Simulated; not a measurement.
BAs:
```xyz
2
Lattice="0.0000 2.3858 2.3858 2.3858 0.0000 2.3858 2.3858 2.3858 0.0000" Properties=species:S:1:pos:R:3 pbc="T T T"
As     3.5788     3.5788     3.5788
B      0.0000     0.0000     0.0000
```

Relaxed with HSE06. Special points in fractions of this cell's reciprocal vectors: Γ (0.000, 0.000, 0.000); X (0.500, 0.000, 0.500); U (0.625, 0.250, 0.625); K (0.375, 0.375, 0.750); L (0.500, 0.500, 0.500); W (0.500, 0.250, 0.750).

Q: List the band energies nearest the valence-band maximum at these points for HSE06 in a plane-wave PAW code.

A: In eV from the valence-band maximum; about four levels below and three above (degenerate sets whole), none deeper than 8.9 eV; … stands for higher levels left out; points with the same levels are listed once.

```tsv
k	below	above
Γ	0.00 0.00 0.00	4.12 4.12 4.12
X	-4.49 -4.49	2.06 2.13 …
U	-6.52 -3.83	2.75 6.57 10.63
L	-2.00 -2.00	3.58 5.71 5.71
W	-6.00 -5.69	6.18 7.18 7.71
```

Space group F-43m (zinc blende). The HSE06 relaxation kept the symmetry of its start. The hybrid was solved on a coarse mesh, the path and, where they were found, the r²SCAN edge points; its band edges are the extreme levels among these. Spin–orbit coupling is left out wherever it is not named.

Potentials: the later of the program's two PAW sets.
